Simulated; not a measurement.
YN (rock salt)

```cif
data_NY
_chemical_formula_sum 'Y1 N1'
_space_group_name_H-M_alt 'P 1'
_space_group_IT_number 1
_cell_length_a 3.46895
_cell_length_b 3.46895
_cell_length_c 3.46895
_cell_angle_alpha 60.000
_cell_angle_beta 60.000
_cell_angle_gamma 60.000
loop_
_space_group_symop_operation_xyz
  'x, y, z'
loop_
_atom_site_label
_atom_site_type_symbol
_atom_site_fract_x
_atom_site_fract_y
_atom_site_fract_z
_atom_site_occupancy
Y1 Y 0.50000 0.50000 0.50000 1
N1 N 0.00000 0.00000 0.00000 1
```

E(V) scan at fixed shape, V₀ the volume above. Symmetry pins the atoms to their sites.

Level of theory: PBE (plane waves to 420 eV, PAW, scalar-relativistic). k mesh 12×12×12 (Γ-centred), Fermi-Dirac smearing 0.05 eV. Energies are smeared free energies. Stress and pressure are positive under compression. The relaxation of YN began in Pnma and ended in Fm-3m (rock salt). YN is run without spin polarisation. YN was relaxed with its symmetry unable to fall. ΔE is measured from the relaxed starting cell.

```tsv
a (Å)	P (GPa)	ΔE (kJ/mol of atoms)
4.6288	39.9	___
4.7012	26.6	12.71
4.7714	___	5.24
4.8395	7.1	1.22
4.9058	0.0	0.00
4.9704	___	1.06
5.0333	-10.4	3.96
5.0947	-14.2	8.36
5.1546	-17.2	13.97
```

Problem. Complete the blanks.

Solution. 
- 4.6288, ΔE (kJ/mol of atoms): 24.45
- 4.7714, P (GPa): 15.8
- 4.9704, P (GPa): -5.8

(A scan under strain: stresses follow from slopes of the energy per volume, elastic moduli from its curvatures.)
